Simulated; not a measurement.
CoCl$_{2}$:
```cif
data_Cl6Co3
_chemical_formula_sum 'Co3 Cl6'
_space_group_name_H-M_alt 'R-3m :H'
_space_group_IT_number 166
_space_group_name_Hall '-R 3 2"'
_cell_length_a 3.42868
_cell_length_b 3.42868
_cell_length_c 18.55947
_cell_angle_alpha 90.000
_cell_angle_beta 90.000
_cell_angle_gamma 120.000
loop_
_atom_site_label
_atom_site_type_symbol
_atom_site_symmetry_multiplicity
_atom_site_Wyckoff_symbol
_atom_site_fract_x
_atom_site_fract_y
_atom_site_fract_z
_atom_site_occupancy
Co1 Co 3 a 0.00000 0.00000 0.00000 1
Cl1 Cl 6 c 0.00000 0.00000 0.26163 1
```
(The calculation used a cell of 3 atoms; values per cell refer to that cell.)
The run is spin-polarised.

Relaxed at zero pressure with the unnamed program at the PBEsol level (PAW).

Problem. The volume is lowered by 9 % and shape and atoms relax at that volume. What pressure results, and how do the axes share the change?

Solution. 1.1 GPa; a -0.9 %, b -0.9 %, c -7.3 %; the energy rises by 5 meV/atom.

Problem. Give the new structure.

Solution. 
Space group R-3m, hexagonal axes (No. 166); a = b = 3.3978 Å, c = 17.1971 Å, α = β = 90.00°, γ = 120.00°

```json
[
 {"atom": "Co", "site": "3a", "symmetry": "-3m", "x": "0.0000", "y": "0.0000", "z": "0.0000"},
 {"atom": "Cl", "site": "6c", "symmetry": "3m", "x": "0.0000", "y": "0.0000", "z": "0.2555"}
]
```

The phase is kept; no other phase was compared at this pressure.

The first step of the workflow began from a Materials Project structure, measured or hypothetical; the Crystallography Open Database files this formula in space group No. 166, but the cells were not matched. Whether it is the stable phase at ambient conditions was not checked. The cell was relaxed with PBEsol under the symmetry of its start; its stability against distortions is not shown here. Spin order of the final state: ferromagnetic, chosen from 4 collinear starts compared on coarse meshes (ties went to the first, and starts can fall back to one state), not a proven ground state. No Hubbard U is applied. A crystal of weakly bound layers computed without a dispersion correction: the cell and the soft elastic constants depend strongly on that.

Potentials: the later of the program's two PAW sets.
